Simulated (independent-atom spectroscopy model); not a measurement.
## X-ray reflectivity of InP / CdTe / SiO₂

Simulated: specular X-ray reflectivity by Parratt recursion with Névot-Croce roughness and Henke factors; no beam divergence or background; θ is the grazing angle of incidence, not 2θ. Photon energy 8047.8 eV; layers from the top.

| layer | density (g/cm³) | thickness (nm) | roughness of its top (nm) |
| --- | --- | --- | --- |
| InP | 4.35 | 22.5 | 0.88 |
| CdTe | 4.98 | 2.48 | 0.54 |
| SiO₂ | 2.2 | substrate | 0.54 |

(θ (°), log₁₀ R): (0.090, -0.02), (0.130, -0.04), (0.170, -0.06), (0.210, -0.08), (0.250, -0.14), (0.290, -0.36), (0.330, -1.31), (0.370, -1.18), (0.410, -1.47), (0.450, -2.41), (0.490, -1.99), (0.530, -1.94), (0.570, -2.48), (0.610, -3.28), (0.650, -2.56), (0.690, -2.54), (0.730, -3.06), (0.770, -4.16), (0.810, -3.14), (0.850, -3.03), (0.890, -3.43), (0.930, -5.12), (0.970, -3.78), (1.010, -3.50), (1.050, -3.75), (1.090, -4.83), (1.130, -4.55), (1.170, -4.01), (1.210, -4.10), (1.250, -4.78), (1.290, -5.61), (1.330, -4.57), (1.370, -4.51), (1.410, -4.95), (1.450, -6.76), (1.490, -5.20), (1.530, -4.96), (1.570, -5.23), (1.610, -6.28), (1.650, -5.84), (1.690, -5.42), (1.730, -5.55), (1.770, -6.20), (1.810, -6.38), (1.850, -5.86), (1.890, -5.86), (1.930, -6.24), (1.970, -6.62), (2.010, -6.26), (2.050, -6.15)

The reflectivity stays below one half from 0.29° on. Away from its ends the grid shows 11 minima deeper than 0.02 in log₁₀ R, and log₁₀ R is -6.2 at 2.05°.
